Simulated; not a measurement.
# SnO2: Field gradients at the nuclei

The cell is a computed structure from the Materials Project (it need not be an observed phase), whose atoms a relaxation with r2SCAN at fixed cell left in place.

Space group P4_2/mnm (No. 136); a = 4.7648, c = 3.2075 Å.

```
site  Wyckoff  site symmetry       x       y       z
  Sn       2a           m.mm  0.5000  0.5000  0.5000
   O       4f           m.2m  0.1940  0.8060  0.5000
```

One atom of each set is listed.

The numbers come from a DFT calculation (r2SCAN, plane waves and PAW, scalar-relativistic, 500 eV cutoff, Γ-centred 7×7×10 k-points, Fermi–Dirac smearing 0.01 eV).

C_Q = eQV_zz/h, which is 24.18 MHz for Q = 1 b and V_zz = 10²¹ V/m²; η = (V_xx − V_yy)/V_zz.

17O: I = 5/2, Q = -25.58 mb. Quadrupole moments are those of Pyykkö's year-2017 table.

```
site  atoms          first shell  V_zz (10²¹ V/m²)     η  C_Q (MHz)
  Sn      2   6 O at 2.06–2.07 Å              5.45  0.69          –
   O      4  3 Sn at 2.06–2.07 Å            -10.53  0.11       6.51
```

At O V_zz stands upright on the plane through its three neighbours (within 1°).

Sn has no stable isotope with a ground-state quadrupole moment in the table, so no C_Q is given.

Without spin–orbit coupling (the program notes it for Sn) the gradients can shift by some per cent, and by up to a factor of two, as the program warns. With these PAW files V_zz is typically within 2 to 3 % of all-electron values, but misses above 10 % occur on Sn.

The relaxation (2 steps) took 82 s of wall time (82 s of CPU time) and 0.64 GiB at its peak, on 1 thread of Arm Neoverse N1 (aarch64; 36 cores open to the job, memory cap 3.0 GiB, no GPU), a shared host with a load of 0.8 a core.
